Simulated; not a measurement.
CeNi$_{5}$:
```xyz
6
Lattice="4.8466 0.0000 0.0000 -2.4233 4.1973 0.0000 0.0000 0.0000 3.9490" Properties=species:S:1:pos:R:3 pbc="T T T"
Ce     0.0000     0.0000     0.0000
Ni    -1.2116     2.0986     1.9745
Ni     2.4233     0.0000     1.9745
Ni     1.2116     2.0986     1.9745
Ni     0.0000     2.7982     0.0000
Ni     2.4233     1.3991     0.0000
```
The run started spin-polarised and ended ferrimagnetic, with the Ce moment opposite to the Ni moments and a net 1.15 μB per cell.

Relaxed with r²SCAN. Special points in fractions of this cell's reciprocal vectors: Γ (0.000, 0.000, 0.000); M (0.500, 0.000, 0.000); K (0.333, 0.333, 0.000); A (0.000, 0.000, 0.500); L (0.500, 0.000, 0.500); H (0.333, 0.333, 0.500).

Task: List the band energies nearest the Fermi level at these points for r²SCAN (plane waves, PAW).

Result: In eV from the Fermi level; about four levels below and three above (degenerate sets whole), none deeper than 8.9 eV; points with the same levels are listed once.

```tsv
k	below	above
Γ ↑	-0.49 -0.49 -0.42 -0.09	0.32 0.59 0.59
M ↑	-1.28 -1.18 -1.12 -0.49	0.08 0.76 0.83
K ↑	-1.00 -1.00 -0.61 -0.49	0.85 0.85 0.86
A ↑	-0.44 -0.44 -0.42 -0.41 -0.41	0.64 0.64 0.72
L ↑	-1.04 -0.81 -0.45 -0.34	0.04 0.71 0.72
H ↑	-1.20 -1.20 -1.01 -0.82 -0.82	0.29 0.29 0.41
Γ ↓	-0.95 -0.70 -0.70 -0.44	0.09 0.11 0.11
M ↓	-0.90 -0.87 -0.78 -0.73	0.18 0.34 0.37
K ↓	-0.98 -0.98 -0.58 -0.58 -0.28	0.35 0.46 0.46
A ↓	-0.51 -0.51 -0.46 -0.46	0.29 0.29 0.49
L ↓	-0.51 -0.51 -0.34 -0.10	0.29 0.33 0.47
H ↓	-0.81 -0.81 -0.81 -0.54 -0.10 -0.10	0.33 0.33 0.37
```

Space group P6/mmm. The first step of the workflow began from a Materials Project structure, measured or hypothetical; the Crystallography Open Database files this formula in space group No. 191, but the cells were not matched. Its standing as an ambient phase is unchecked. The r²SCAN relaxation kept the symmetry of its start; its stability against distortions is not shown here. The final state is ferrimagnetic, chosen from 2 collinear starts compared on coarse meshes (ties went to the first, and starts can fall back to one state), not a proven ground state. Real CeNi$_{5}$ is a paramagnet without magnetic order, so the spin splitting here belongs to the calculation. Caveat: open 4f shells can settle in a state that is not the lowest. Other orbital occupations within this spin state were not tried. No Hubbard U is applied. Spin–orbit coupling is left out wherever it is not named.

Potentials: the later of the program's two PAW sets.
